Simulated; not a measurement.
B:
```xyz
2
Lattice="1.6064 0.0000 0.0000 0.0000 2.8624 0.0000 0.0000 0.0000 28.0000" Properties=species:S:1:pos:R:3 pbc="T T F"
B      0.0000     0.0000    13.5470
B      0.8032     1.4312    14.4530
```
The layer is periodic in x and y and isolated along z.

Relaxed with r²SCAN+D4. Special points in fractions of this cell's reciprocal vectors: Γ (0.000, 0.000, 0.000); X (0.500, 0.000, 0.000); S (0.500, 0.500, 0.000); Y (0.000, 0.500, 0.000).

List the band energies nearest the Fermi level at these points for plane-wave PAW r²SCAN+D4.

In eV from the Fermi level; about four levels below and three above (degenerate sets whole), none deeper than 8.9 eV; … stands for higher levels left out; points with the same levels are listed once.

| k | below | above |
|---|---|---|
| Γ | -7.30 -5.04 -1.04 | 3.54 … |
| X | -6.93 -6.93 | … |
| S | -6.01 -6.01 | 4.31 4.31 … |
| Y | -3.88 -3.88 | … |

Space group Pmmn (striped borophene-type). The layer was typed in or built on a layer type; whether it exists free-standing was not checked. The cell was relaxed with r²SCAN+D4 under the symmetry of its start; whether a distortion lowers the energy is not shown.

Potentials: the later of the program's two PAW sets.
